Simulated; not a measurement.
CaTiO3:
```cif
data_Ca2O6Ti2
_chemical_formula_sum 'Ca2 Ti2 O6'
_space_group_name_H-M_alt 'P 1'
_space_group_IT_number 1
_cell_length_a 5.42734
_cell_length_b 5.42734
_cell_length_c 5.42734
_cell_angle_alpha 59.661
_cell_angle_beta 59.661
_cell_angle_gamma 59.661
loop_
_space_group_symop_operation_xyz
  'x, y, z'
loop_
_atom_site_label
_atom_site_type_symbol
_atom_site_fract_x
_atom_site_fract_y
_atom_site_fract_z
_atom_site_occupancy
Ca1 Ca 0.27614 0.27614 0.27614 1
Ca2 Ca 0.77614 0.77614 0.77614 1
Ti1 Ti 0.01619 0.01619 0.01619 1
Ti2 Ti 0.51619 0.51619 0.51619 1
O1 O 0.74850 0.18288 0.32659 1
O2 O 0.32659 0.74850 0.18288 1
O3 O 0.18288 0.32659 0.74850 1
O4 O 0.82659 0.68288 0.24850 1
O5 O 0.24850 0.82659 0.68288 1
O6 O 0.68288 0.24850 0.82659 1
```

Relaxed with PBEsol.

### Question
Decompose the optical modes at the zone centre into irreducible representations, and say which are infrared and Raman allowed.

### Answer
Point group 3m: Γ_opt = 4A1 + 5A2 + 9E. Infrared: A1, E. Raman: A1, E.

### Question
Assign frequencies (DFPT, DFT-PBEsol with PAW potentials; without the LO–TO term).

### Answer
E 112, A1 161, A2 170, E 212, E 230, E 242, A1 260, A1 290, E 292, A2 333, E 365, A2 413, A2 429, E 449, E 545, A1 550, E 579, A2 815 cm⁻¹.

Space group R3c. The start of the workflow was typed in or built on a structure type; neither database checked (COD, Materials Project) lists it. COD files the formula under space group No. 11, 62, 65, 140, 221. Its standing as an ambient phase is unchecked. The cell was relaxed with PBEsol under the symmetry of its start; its stability against distortions is not shown here. The workflow began spin-polarised and lost its moments.

Potentials: the earlier of the program's two PAW sets. The files were generated under PBE; for other functionals the program regenerates the frozen cores, and for LDA and PBEsol the local potential too.
